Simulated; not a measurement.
GeS2 in space group I-42d (No. 122; Ge on 4a, S on 8d) is relaxed with the unnamed program at the PBE level (PAW). What lattice parameters of the conventional cell result?

a = 5.806 Å, c = 9.092 Å.

Give the free coordinates with the occupied sites.

In one choice of origin and axes:

```
atom  site  symmetry       x       y       z
----  ----  --------  ------  ------  ------
Ge      4a      -4..  0.0000  0.0000  0.0000
S       8d       .2.  0.2500  0.2769  0.3750
```

Is it a metal or does it have a gap at this level?

A gap of 2.53 eV, direct.

The workflow started from a Materials Project entry (that database holds measured and hypothetical structures alike); the Crystallography Open Database files this formula in space group No. 122, but the cells were not matched. Whether it is the stable phase at ambient conditions was not checked. The cell was relaxed with PBE under the symmetry of its start; its stability against distortions is not shown here. Scalar-relativistic: spin–orbit coupling is off unless named, which matters more the heavier the elements.

Potentials: the later of the program's two PAW sets.
